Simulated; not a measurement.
Cs:
Space group Fm-3m (No. 225); a = 7.294 Å, b = 7.294 Å, c = 7.294 Å, α = 90.00°, β = 90.00°, γ = 90.00°

```tsv
atom	site	symmetry	x	y	z
Cs	4a	m-3m	0.0000	0.0000	0.0000
```
(The calculation used a cell of 1 atom; values per cell refer to that cell.)

Relaxed with the unnamed program at the LDA level (PAW). Indices refer to the conventional cell of Fm-3m, a = b = c = 7.294 Å, α = β = γ = 90.00°.

### Question
Simulate the powder diffraction pattern (Ag Kα, λ = 0.560885 Å; lines above 1 %) up to 2θ = 30°.

### Answer
Simulated powder pattern, Ag Kα, λ = 0.560885 Å (kinematic, ideal powder, no thermal factors, no anomalous dispersion; the 30 strongest lines at most, above 1 %, up to 2θ = 30°):

```tsv
2θ (°)	d (Å)	I/Imax (%)	hkl
7.64	4.211	100	(111)
8.82	3.647	53	(200)
12.49	2.579	45	(220)
14.65	2.199	58	(311)
15.31	2.106	17	(222)
17.69	1.824	8.7	(400)
19.30	1.673	27	(331)
19.80	1.631	25	(420)
21.71	1.489	19	(422)
23.05	1.404	21	(511)+(333)
25.12	1.289	6.2	(440)
26.30	1.233	21	(531)
26.68	1.216	13	(442)+(600)
28.15	1.153	8.7	(620)
29.21	1.112	7.7	(533)
29.55	1.100	7.4	(622)
```

The first step of the workflow began from a Materials Project structure, measured or hypothetical; the Crystallography Open Database files this formula in space group No. 225, but the cells were not matched. It is not the phase usual at ambient conditions (space group No. 229). Symmetry was held in the LDA relaxation; its stability against distortions is not shown here. Spin–orbit coupling is left out wherever it is not named.

Potentials: the earlier of the program's two PAW sets. The files were generated under PBE; for other functionals the program regenerates the frozen cores, and for LDA and PBEsol the local potential too.
